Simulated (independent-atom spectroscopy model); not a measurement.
Model calculation of the angle-resolved photoelectron peak ratio of a uniform film on a substrate, with effective attenuation lengths from TPP-2M inelastic mean free paths (nominal band gaps) corrected for elastic scattering by the single-scattering albedo, Dirac-Hartree-Slater cross sections, magic-angle geometry in the dipole approximation. Angles are from the surface normal. Film Cr (6.35 g/cm³) on SiC (3.21 g/cm³), photon energy 1486.7 eV, peaks Cr 2p3/2 (film) and C 1s (substrate).

Attenuation lengths: 1.35 nm for the film peak in the film, 1.71 nm for the substrate peak in the film and 2.32 nm in the substrate.

Task: The model is R = R∞·[1 − exp(−d/(L_f cos θ))]/exp(−d/(L_s cos θ)), with L_f and L_s the lengths of the film and substrate peaks in the film, and R∞ = 6.789 the ratio of the two bulk signals. How thick is the film?

```tsv
emission angle (°)	film/substrate ratio
0	13.2
10	13.5
20	14.5
30	16.4
40	20.1
45	23.1
50	27.4
55	34.2
```

Result: d = 1.7 nm. At normal emission 1 − exp(−d/L_f) = 0.717 and exp(−d/L_s) = 0.370, which gives R ≈ 13.2.
